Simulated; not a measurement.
Generalised stacking fault of Mg$_{2}$Ge (anti-fluorite) on the {100} plane. The cell below holds the perfect crystal with the plane normal along z; tilting its third vector by the shift puts one fault into each cell, between planes 1.59 Å apart, at fixed cell height.

```
Mg2Ge
1.0
    4.50033     0.00000     0.00000
    0.00000     4.50033     0.00000
    2.25017     2.25017     9.54665
Ge Mg
3 6
Direct
  0.00000   0.00000   0.91667
  0.33333   0.33333   0.25000
  0.66667   0.66667   0.58333
  0.91667   0.41667   0.08333
  0.25000   0.75000   0.41667
  0.58333   0.08333   0.75000
  0.41667   0.91667   0.08333
  0.75000   0.25000   0.41667
  0.08333   0.58333   0.75000
```

In-plane vectors a = (4.500, 0.000) Å, b = (0.000, 4.500) Å, area 20.25 Å². The shift is s times the vector a + b (length 6.364 Å), so s = 1 restores the start. The shift is rigid: no atom relaxes. γ = [E(shift) − E(0)] / area.

The numbers are results of PBEsol (plane waves to 420 eV, PAW, scalar-relativistic), not measurements. k mesh 9×9×9 (Γ-centred), Fermi-Dirac smearing 0.05 eV. Energies are extrapolated to zero smearing. As the smearing reaches across the gap at some points, the k mesh leaves noise in γ, roughly 0.02 J/m² as judged from a few cases. Faults lie only 9.5 Å apart, and holding the cell height and the atoms raises γ above its relaxed value. Mg2Ge was relaxed with its symmetry unable to fall. γ is measured from zero shift.

The scan covers s from 0.000 to 0.917 in 12 points.

Question: Does γ have a local minimum between the ends of the line, and at which s?

Answer: s = 0.500.

Question: At which s is γ highest?

Answer: s = 0.250 and s = 0.750.

Question: What is the highest γ among twelve even steps of s?

Answer: 1.51 J/m².

Question: What is γ at the local minimum s = 0.500?

Answer: 0.93 J/m².

(The slope of γ gives the shear force per area between the displaced halves; near zero shift its curvature is an elastic stiffness.)
